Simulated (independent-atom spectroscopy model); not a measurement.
**SmMn₂Ge₂: calculated X-ray and electron spectroscopy data**

Density 7.11 g/cm³ (from a DFT-relaxed cell); formula mass 405 g/mol; mass fractions Sm 37.1 %, Mn 27.1 %, Ge 35.8 %.

**X-ray fluorescence.** Simulated primary fluorescence of a thick homogeneous sample (Sherman equation, xraylib cascade cross sections); no secondary enhancement or detector response. Only a fixed set of main lines is modelled (Kα, Kβ; from Sc Lℓ, Lη, Lα, Lβ1-4,6,15, Lγ1-3; from Gd Mα and Mβ, which are rough), and Siegbahn partners within 80 eV are merged at their weighted mean. Lines under 1 keV or 0.3 % are left out.

Conditions: 8.048 keV photons, incidence 45°, take-off 45° from the surface.

```csv
energy (keV),assignment,relative intensity,depth (μm)
4.993,Sm Lℓ,1.6,2.0
5.589,Sm Lη,0.66,2.3
5.633,"Sm Lα1,2",46.2,2.3
5.895,"Mn Kα1,2",100.0,2.4
6.196,Sm Lβ4,2.8,2.5
6.206,Sm Lβ1,28.2,2.5
6.317,Sm Lβ3,4.2,2.5
6.370,Sm Lβ6,0.49,2.6
6.490,"Mn Kβ1,3",14.6,2.6
6.587,"Sm Lβ2,15",7.0,2.1
7.183,Sm Lγ1,3.7,1.9
7.482,"Sm Lγ2,3",1.2,1.8
```

The depth is the 1/e sampling depth of each line in this geometry.

**Electron-excited X-ray lines.** Line intensities are computed for a thin foil, without absorption or detector efficiency. Only a fixed set of main lines is modelled (Kα, Kβ; from Sc Lℓ, Lη, Lα, Lβ1-4,6,15, Lγ1-3; from Gd Mα and Mβ, which are rough), and Siegbahn partners within 80 eV are merged at their weighted mean. Lines under 0.5 % are left out.

Conditions: 60 keV beam, spectrum up to 20 keV.

```
energy (keV)  assignment  relative intensity
       0.556       Mn Lℓ                 8.9
       0.568       Mn Lη                 2.6
       0.637    Mn Lα1,2                66.9
       0.648      Mn Lβ1                20.7
       0.720    Mn Lβ3,4                 4.1
       1.037       Ge Lℓ                 4.9
       1.068       Ge Lη                 1.9
       1.188    Ge Lα1,2               100.0
       1.219      Ge Lβ1                42.2
       1.291    Ge Lβ3,4                 5.4
       4.993       Sm Lℓ                 1.5
       5.633    Sm Lα1,2                37.8
       5.895    Mn Kα1,2                83.2
       6.196      Sm Lβ4                 2.4
       6.206      Sm Lβ1                16.4
       6.317      Sm Lβ3                 3.6
       6.490    Mn Kβ1,3                11.1
       6.587   Sm Lβ2,15                 6.3
       7.183      Sm Lγ1                 2.8
       7.482    Sm Lγ2,3                 1.4
       9.876    Ge Kα1,2                59.0
      10.980    Ge Kβ1,3                 8.5
```

**X-ray optical constants.** Computed refractive index n = 1 − δ + iβ (Henke tables, independent atoms, no near-edge structure). The attenuation length counts photoabsorption alone, and no critical angle is given where β exceeds 0.3 δ.

```
hν (eV)          δ          β  attenuation length (μm)  critical angle (°)
  91.84  2.882e-02  2.969e-02                   0.0362                   –
  183.3  1.574e-02  1.305e-02                   0.0413                   –
    277  8.573e-03  4.847e-03                   0.0735                   –
    431  4.018e-03  1.547e-03                    0.148                   –
   2960  1.420e-04  2.301e-05                     1.45               0.966
   5130  4.613e-05  3.182e-06                     6.04               0.550
 5414.7  4.114e-05  2.617e-06                     6.96               0.520
 6403.8  2.798e-05  1.423e-06                     10.8               0.429
 8047.8  1.880e-05  2.323e-06                     5.28               0.351
 9251.7  1.452e-05  1.416e-06                     7.53               0.309
```

The total electron density is 1.86 per Å³.
